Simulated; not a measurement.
AlGaAs2 (P-4m2), relaxed and computed with several functionals (plane waves, PAW).

```tsv
functional	a (Å)	c (Å)	V (Å³/atom)	gap (eV)	B₀ by P(V) fit (GPa)	electron conductivity mass (mₑ)
PBE	4.060	5.729	23.60	0.86	64.0	0.062
r²SCAN	4.014	5.666	22.83	1.47	74.0	0.16
PBEsol	4.011	5.660	22.76	1.01	70.7	0.078
```

Typed or built starts, not in the databases checked: AlGaAs2, P-4m2 (Ga on 1a, As on 2g, Al on 1c). All cells were relaxed under the symmetry of their starts (and spin orders); stability against distortions was not tested throughout. Scalar-relativistic: spin–orbit coupling is off unless named, which matters more the heavier the elements.

Potentials: the later of the program's two PAW sets.

The program is a plane-wave DFT code.
